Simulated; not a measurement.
SiC:
```
SiC
1.0
    0.00000     2.02771     2.02771
    2.02771     0.00000     2.02771
    2.02771     2.02771     0.00000
Si C
1 1
Direct
  0.50000   0.50000   0.50000
  0.00000   0.00000   0.00000
```

Relaxed with PBE.

**Question.** Which orbitals make up the states near the Fermi level in PBE in a plane-wave PAW code?

**Answer.** Within 0.5 eV of the Fermi level: C 2p 68 %, Si 3s 15 %, Si 3p 8 %, C 2s 5 %. Projections are on Löwdin-orthogonalised atomic valence shells; empty p or d shells of many metals are not among them.

**Question.** Tabulate the density of states.

**Answer.** States/eV per cell of 2 atoms, in 0.25 eV bins, energy from the Fermi level.

| E (eV) | total | C 2p | Si 3p | Si 3s |
|---|---|---|---|---|
| -7.85 | 0.44 | 0.20 | 0.10 | 0.06 |
| -7.60 | 0.47 | 0.22 | 0.12 | 0.06 |
| -7.35 | 0.49 | 0.23 | 0.12 | 0.06 |
| -7.10 | 0.49 | 0.24 | 0.13 | 0.06 |
| -6.85 | 0.50 | 0.25 | 0.13 | 0.06 |
| -6.60 | 0.52 | 0.26 | 0.13 | 0.06 |
| -6.35 | 0.53 | 0.27 | 0.14 | 0.06 |
| -6.10 | 0.55 | 0.28 | 0.14 | 0.06 |
| -5.85 | 0.56 | 0.29 | 0.14 | 0.06 |
| -5.60 | 0.58 | 0.30 | 0.15 | 0.06 |
| -5.35 | 0.59 | 0.32 | 0.15 | 0.06 |
| -5.10 | 0.61 | 0.34 | 0.16 | 0.06 |
| -4.85 | 0.64 | 0.36 | 0.17 | 0.06 |
| -4.60 | 0.68 | 0.39 | 0.18 | 0.05 |
| -4.35 | 0.76 | 0.44 | 0.20 | 0.05 |
| -4.10 | 0.82 | 0.49 | 0.22 | 0.05 |
| -3.85 | 0.80 | 0.49 | 0.21 | 0.04 |
| -3.60 | 0.78 | 0.49 | 0.20 | 0.04 |
| -3.35 | 0.76 | 0.49 | 0.19 | 0.03 |
| -3.10 | 0.74 | 0.49 | 0.17 | 0.03 |
| -2.85 | 0.72 | 0.49 | 0.16 | 0.03 |
| -2.60 | 0.71 | 0.49 | 0.15 | 0.02 |
| -2.35 | 0.69 | 0.50 | 0.13 | 0.02 |
| -2.10 | 0.68 | 0.50 | 0.12 | 0.01 |
| -1.85 | 0.66 | 0.50 | 0.10 | 0.01 |
| -1.60 | 0.65 | 0.51 | 0.09 | 0.01 |
| -1.35 | 0.64 | 0.52 | 0.07 | 0.01 |
| -1.10 | 0.63 | 0.53 | 0.05 | 0.00 |
| -0.85 | 0.51 | 0.43 | 0.04 | 0.01 |
| -0.60 | 0.46 | 0.37 | 0.03 | 0.02 |
| -0.35 | 0.42 | 0.33 | 0.03 | 0.03 |
| -0.10 | 0.40 | 0.30 | 0.03 | 0.04 |
| 0.15 | 0.15 | 0.07 | 0.02 | 0.05 |
| 0.40 | 0.10 | 0.01 | 0.01 | 0.06 |
| 0.65 | 0.12 | 0.01 | 0.02 | 0.07 |
| 0.90 | 0.15 | 0.02 | 0.03 | 0.08 |
| 1.15 | 0.17 | 0.02 | 0.03 | 0.09 |
| 1.40 | 0.20 | 0.02 | 0.04 | 0.10 |
| 1.65 | 0.23 | 0.03 | 0.05 | 0.10 |
| 1.90 | 0.25 | 0.03 | 0.06 | 0.11 |
| 2.15 | 0.28 | 0.04 | 0.07 | 0.12 |
| 2.40 | 0.31 | 0.04 | 0.09 | 0.13 |
| 2.65 | 0.34 | 0.05 | 0.10 | 0.13 |
| 2.90 | 0.40 | 0.06 | 0.11 | 0.14 |
| 3.15 | 0.45 | 0.07 | 0.13 | 0.15 |
| 3.40 | 0.51 | 0.09 | 0.14 | 0.16 |
| 3.65 | 0.59 | 0.11 | 0.17 | 0.18 |
| 3.90 | 0.77 | 0.16 | 0.21 | 0.24 |
| 4.15 | 0.85 | 0.20 | 0.23 | 0.26 |
| 4.40 | 0.58 | 0.10 | 0.19 | 0.15 |
| 4.65 | 0.43 | 0.04 | 0.17 | 0.09 |

Space group Fm-3m (rock salt). This is a known high-pressure phase of the composition, computed here at zero pressure and temperature. The PBE relaxation kept the symmetry of its start; its stability against distortions is not shown here. The volume moved by -25 % from the start of the relaxation. Its formation energy is positive at this level, so the cell may be metastable or incomplete.

Potentials: the later of the program's two PAW sets.
